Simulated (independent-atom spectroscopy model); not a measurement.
Angle-resolved photoemission from 1.8 nm TaN on MgO

Model calculation of the angle-resolved photoelectron peak ratio of a uniform film on a substrate, with effective attenuation lengths from TPP-2M inelastic mean free paths (nominal band gaps) corrected for elastic scattering by the single-scattering albedo, Dirac-Hartree-Slater cross sections, magic-angle geometry in the dipole approximation. Angles are from the surface normal. Film TaN (14.04 g/cm³) on MgO (3.58 g/cm³), photon energy 1486.7 eV, peaks Ta 4d5/2 (film) and Mg 1s (substrate).

Attenuation lengths: 1.38 nm for the film peak in the film, 0.425 nm for the substrate peak in the film and 0.545 nm in the substrate.

The ratio is R = R∞·[1 − exp(−d/(L_f cos θ))]/exp(−d/(L_s cos θ)), with L_f and L_s the first two lengths and R∞ = 1.658 the ratio of the bulk signals, which holds the third.

```
emission angle (°)  film/substrate ratio
                 0                  83.8
                10                  90.1
                20                   113
                30                   172
```
